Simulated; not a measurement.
PbS:
Space group F-43m (No. 216); a = 6.6090 Å, b = 6.6090 Å, c = 6.6090 Å, α = 90.00°, β = 90.00°, γ = 90.00°

```tsv
atom	site	symmetry	x	y	z
S	4c	-43m	0.2500	0.2500	0.2500
Pb	4a	-43m	0.0000	0.0000	0.0000
```
(The calculation used a cell of 2 atoms; values per cell refer to that cell.)

This is the HSE06-relaxed structure.

Problem. All from plane-wave PAW HSE06, unless another level is named. Predict the Bader charges.

Solution. S -1.06, Pb +1.06 e.

A made-up cell: these elements were put on the sites of a structure type; neither database checked (COD, Materials Project) lists it. It is not the phase usual at ambient conditions (space group No. 225). The cell was relaxed with HSE06 under the symmetry of its start; whether a distortion lowers the energy is not shown. Scalar-relativistic: spin–orbit coupling is off unless named, which matters more the heavier the elements.

Potentials: the later of the program's two PAW sets.
